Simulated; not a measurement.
**RaS in the NiAs-type structure**

The computed numbers are results of PBEsol, scalar-relativistic (no spin polarisation) in a plane-wave PAW code at 600 eV, Γ-centred 6×6×4 mesh, 0.05 eV Gaussian smearing; PAW files: the program's generated set soft_2.

```
CELL_PARAMETERS angstrom
4.49768 0.00000 0.00000
-2.24884 3.89510 0.00000
0.00000 0.00000 7.91440
ATOMIC_POSITIONS crystal
Ra 0.00000 0.00000 0.00000
Ra 0.00000 0.00000 0.50000
S 0.33333 0.66667 0.25000
S 0.66667 0.33333 0.75000
```

This is a trial structure: the heavier alkaline earths' oxides and chalcogenides take the rock-salt structure.

The run above is the reference. The same cell was run again with other input settings; several of them aren't fit for production, so the rows show the settings' effect and aren't properties of the material.

| keys changed | outcome | ΔE (meV/atom) | P (GPa) | gap on the mesh (eV) | cell moment (μB) | largest force component (eV/Å) | SCF iterations | rough core-seconds | new warnings |
| --- | --- | --- | --- | --- | --- | --- | --- | --- | --- |
| none (reference) | converged | 0.0 | 0.0 | 2.27 | – | 0.000 | – | – | – |
| basis.ecutwfc: 600 → "350 eV" | converged | 44.0 | -0.1 | 2.27 | – | 0.000 | 7 | 5 | cutoff below recommended |
| scf.eigensolver.kind: "davidson"; basis.precision: "f64" | converged | 0.0 | 0.0 | 2.27 | – | 0.000 | 8 | 10 | – |
| scf.algorithm: "density_mixing"; scf.initial_density.chi_scale: 0.3 | converged | 0.0 | 0.0 | 2.27 | – | 0.000 | 9 | 9 | – |

These changes also left energy (to 0.1 meV/atom), pressure, gap, moment and forces as in the reference: accuracy: "low" | scf.occupations.method: "gaussian" → "tetrahedron"; scf.occupations.width: 0.05 → null.

ΔE is the energy with the smearing extrapolated to zero. It is left out where the change alters the Hamiltonian or the spin treatment. The varied runs start from atomic densities (corrected by the program's trained start where that serves), with the default search for lower states unless a row changes it.

**Question.** What happens with these changes: kpoints.mp_grid.grid: [6, 6, 4] → [8, 8, 5]?

**Answer.** outcome converged, ΔE (meV/atom) -0.1, P (GPa) 0.0, gap on the mesh (eV) 2.32, largest force component (eV/Å) 0.000, SCF iterations 7, rough core-seconds 10.

**Question.** What happens with these changes: kpoints.mp_grid.grid: [6, 6, 4] → [5, 5, 3]; basis.ecutwfc: 600 → "22.0 Ry"?

**Answer.** outcome converged, ΔE (meV/atom) 444.5, P (GPa) 0.0, gap on the mesh (eV) 2.40, largest force component (eV/Å) 0.000, SCF iterations 8, rough core-seconds 1.9, new warnings cutoff below recommended.

1 further run (cut off, refused for memory, with changed atoms or starts, or in doubt) is left out.

Of the reference: Kohn–Sham gaps of semilocal functionals lie under measured ones, often by a third or more. Scalar-relativistic only: spin–orbit splittings of the heavy atoms' levels are missing.

Hardware used for the timed runs behind this: 4 threads of Intel Xeon Platinum 8375C (Ice Lake). The hosts were shared with other jobs. The program was a development build.
